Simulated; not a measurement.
MgO (rock salt), relaxed with r²SCAN (plane waves, PAW): a = 4.2044 Å, b = 4.2044 Å, c = 4.2044 Å, α = 90.00°, β = 90.00°, γ = 90.00°.

```
Property                         Result
-------------------------------  ------
gap (eV)                           5.68
ΔH_f (eV/atom)                    -2.95
B₀ by P(V) fit (GPa)                167
electron conductivity mass (mₑ)    0.36
```

### Question
The same phase is relaxed and computed with PBE in the same code. What are the cell and these values now?

### Answer
a = b = c = 4.254 Å, α = β = γ = 90.00°.

- gap (eV): 4.46
- ΔH_f (eV/atom): -2.67
- B₀ by P(V) fit (GPa): 149
- electron conductivity mass (mₑ): 0.34

All cells were relaxed under the symmetry of their starts (and spin orders); stability against distortions was not tested throughout.

Potentials: the later of the program's two PAW sets.

The program is a plane-wave DFT code.

Formation energies count from the lowest solids of the elements computed at the same level, not from gases.
